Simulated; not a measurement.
BaMoO$_{3}$:
```xyz
5
Lattice="4.0598 0.0000 0.0000 0.0000 4.0598 0.0000 0.0000 0.0000 4.0598" Properties=species:S:1:pos:R:3 pbc="T T T"
Ba     2.0299     2.0299     2.0299
Mo     0.0000     0.0000     0.0000
O      0.0000     2.0299     0.0000
O      2.0299     0.0000     0.0000
O      0.0000     0.0000     2.0299
```

Relaxed with PBE. Special points in fractions of this cell's reciprocal vectors: Γ (0.000, 0.000, 0.000); X (0.000, 0.500, 0.000); M (0.500, 0.500, 0.000); R (0.500, 0.500, 0.500).

### Question
List the band energies nearest the Fermi level at these points for DFT-PBE with PAW potentials.

### Answer
In eV from the Fermi level; about four levels below and three above (degenerate sets whole), none deeper than 8.9 eV; points with the same levels are listed once.

```json
[
 {"k": "Γ", "below": "-3.42 -3.42 -3.42 -1.79 -1.79 -1.79", "above": "1.55 1.55 2.15 2.15"},
 {"k": "X", "below": "-4.91 -3.88 -3.88 -1.63", "above": "0.63 0.63 1.56"},
 {"k": "M", "below": "-4.65 -4.01 -4.01 -3.20", "above": "0.67 0.67 1.37"},
 {"k": "R", "below": "-5.87 -5.87 -5.87 -3.15 -3.15 -3.15", "above": "1.66 1.66 1.66"}
]
```

Space group Pm-3m (cubic perovskite). The first step of the workflow began from a Materials Project structure, measured or hypothetical; the Crystallography Open Database copy checked does not list it. Its standing as an ambient phase is unchecked. Symmetry was held in the PBE relaxation; whether a distortion lowers the energy is not shown. The run is not spin-polarised. No Hubbard U is applied. Scalar-relativistic: spin–orbit coupling is off unless named, which matters more the heavier the elements.

Potentials: the later of the program's two PAW sets.
